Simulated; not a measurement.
Relaxed-ion elastic tensor of BeS (NiAs type, P6_3/mmc) in GPa (Voigt order), PBEsol in a plane-wave PAW code; density 2.83 g/cm³, 12.06 Å³ per atom.

```
      1     2     3     4     5     6
-  ----  ----  ----  ----  ----  ----
1   206  93.6  46.1   0.0   0.0   0.0
2  93.6   206  46.1   0.0   0.0   0.0
3  46.1  46.1   249   0.0   0.0   0.0
4   0.0   0.0   0.0  22.9   0.0   0.0
5   0.0   0.0   0.0   0.0  22.9   0.0
6   0.0   0.0   0.0   0.0   0.0  56.2
```

Q: Is the crystal mechanically stable?

A: Yes: the smallest eigenvalue of C is 22.9 GPa.

Q: Work out the Voigt, Reuss and Hill averages.

A: K_V = 115, K_R = 115, K_H = 115; G_V = 52.1, G_R = 37.6, G_H = 44.9 GPa.

Q: Give Young's modulus, Poisson's ratio, Pugh's ratio and the universal anisotropy index.

A: E = 9KG/(3K + G) = 119 GPa; ν = 0.33; K/G = 2.56 (ductile by the Pugh limit of 1.75); A_U = 5G_V/G_R + K_V/K_R − 6 = 1.92.

Q: Estimate the sound speeds and the Debye temperature.

A: v_l = √((K + 4G/3)/ρ) = 7860 m/s, v_t = √(G/ρ) = 3980 m/s, mean 4460 m/s; Θ = (h/k)(3n/4πV)^(1/3) v_m = 580 K.

Q: How much does each axis shrink under pressure?

A: Linear compressibilities β_i = Σ_j S_ij (j = 1 to 3): x 2.9, y 2.9, z 2.9 per TPa.

The start of the workflow was typed in or built on a structure type; neither database checked (COD, Materials Project) lists it. COD files the formula under space group No. 216, so this cell is another polymorph or a model. Whether it is the stable phase at ambient conditions was not checked. The PBEsol relaxation kept the symmetry of its start. At this level the phase is dynamically unstable (imaginary phonons).

Potentials: the earlier of the program's two PAW sets. The files were generated under PBE; for other functionals the program regenerates the frozen cores, and for LDA and PBEsol the local potential too.
